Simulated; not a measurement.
InAs (CsCl type, Pm-3m), DFT-PBEsol with PAW potentials, all energies at zero smearing, with the estimated change up to a 700 eV cutoff added, with one set of potentials and settings (totals compare only within such a set). Cell of 2 atoms (1 In, 1 As): -10338.165 eV.

```
element              reference phase  E (eV/atom)
-------  ---------------------------  -----------
In       I4/mmm, 1 atoms in the cell   -5525.4724
As         R-3m, 2 atoms in the cell   -4813.0298
```

Formation energy per atom, worked out: (-10338.165 − 1×(-5525.4724) − 1×(-4813.0298))/2 = 0.168 eV/atom (16 kJ per mol of atoms), at 0 K, without zero-point energy or fitted corrections.

A made-up cell: these elements were put on the sites of a structure type; neither database checked (COD, Materials Project) lists it. It is not the phase usual at ambient conditions (space group No. 216). The PBEsol relaxation kept the symmetry of its start; of distortions, only those at the zone centre were tested. The references are the lowest solids computed at this level, not always the standard phases.

Potentials: the earlier of the program's two PAW sets. The files were generated under PBE; for other functionals the program regenerates the frozen cores, and for LDA and PBEsol the local potential too.
